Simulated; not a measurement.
A starting guess for MoNaS2:

```yaml
crystal:
  lattice:
    - [3.17000, 0.00000, 0.00000]
    - [-1.58500, 2.74530, 0.00000]
    - [0.00000, 0.00000, 14.87027]
  atoms:
    - { symbol: S, position: [0.66667, 0.33333, 0.64250] }
    - { symbol: Mo, position: [0.33333, 0.66667, 0.75000] }
    - { symbol: S, position: [0.66667, 0.33333, 0.85750] }
    - { symbol: Na, position: [0.00000, 0.00000, 0.00000] }
    - { symbol: S, position: [0.33333, 0.66667, 0.14250] }
    - { symbol: Mo, position: [0.66667, 0.33333, 0.25000] }
    - { symbol: S, position: [0.33333, 0.66667, 0.35750] }
    - { symbol: Na, position: [0.00000, 0.00000, 0.50000] }
```

Q: What pressure and largest force component does DFT-r²SCAN+D4 with PAW potentials find here?

A: 5.7 GPa and 0.24 eV/Å.

Q: Cell and atoms are relaxed under the start's symmetry. What changes?

A: The volume grows by 6.2 % and the energy changes by -26 meV/atom; space group P6_3/mmc. Structure at the end of this first relaxation, on a 12×12×3 k-mesh:
```yaml
crystal:
  lattice:
    - [3.31504, 0.00000, 0.00000]
    - [-1.65752, 2.87091, 0.00000]
    - [0.00000, 0.00000, 14.44656]
  atoms:
    - { symbol: S, position: [0.66667, 0.33333, 0.64314] }
    - { symbol: Mo, position: [0.33333, 0.66667, 0.75000] }
    - { symbol: S, position: [0.66667, 0.33333, 0.85686] }
    - { symbol: Na, position: [0.00000, 0.00000, 0.00000] }
    - { symbol: S, position: [0.33333, 0.66667, 0.14314] }
    - { symbol: Mo, position: [0.66667, 0.33333, 0.25000] }
    - { symbol: S, position: [0.33333, 0.66667, 0.35686] }
    - { symbol: Na, position: [0.00000, 0.00000, 0.50000] }
```

A made-up cell: Na was put between the layers of 2H-MoS2, one Na per MoS2; neither database checked (COD, Materials Project) lists it. Its standing as an ambient phase is unchecked. The cell was relaxed with r²SCAN+D4 under the symmetry of its start; whether a distortion lowers the energy is not shown. The run is not spin-polarised.

Potentials: the later of the program's two PAW sets.
